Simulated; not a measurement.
ZnO:
```
CELL_PARAMETERS angstrom
      5.57985     0.00000     0.00000
      0.00000     5.57985     0.00000
      0.00000     0.00000     5.57985
ATOMIC_POSITIONS crystal
  Zn 0.25000 0.00000 0.50000
  Zn 0.75000 0.00000 0.50000
  Zn 0.50000 0.25000 0.00000
  Zn 0.50000 0.75000 0.00000
  Zn 0.00000 0.50000 0.25000
  Zn 0.00000 0.50000 0.75000
  O  0.75000 0.50000 0.00000
  O  0.25000 0.50000 0.00000
  O  0.00000 0.75000 0.50000
  O  0.00000 0.25000 0.50000
  O  0.50000 0.00000 0.75000
  O  0.50000 0.00000 0.25000
```

Relaxed with r²SCAN.

Give charges and volumes of the independent atoms from Bader basins, plane-wave PAW r²SCAN.



```tsv
atom	Bader charge (e)	Bader volume (Å³)
Zn1	+1.29	12.2
O7	-1.29	15.5
```

The basin volumes add up to less than the cell volume: part of the space in this open framework is assigned to no atom.

Space group Pm-3n. The start of the workflow was typed in or built on a structure type; neither database checked (COD, Materials Project) lists it. It is not the phase usual at ambient conditions (space group No. 186). The cell was relaxed with r²SCAN under the symmetry of its start; whether a distortion lowers the energy is not shown.

Potentials: the earlier of the program's two PAW sets. The files were generated under PBE; for other functionals the program regenerates the frozen cores, and for LDA and PBEsol the local potential too.
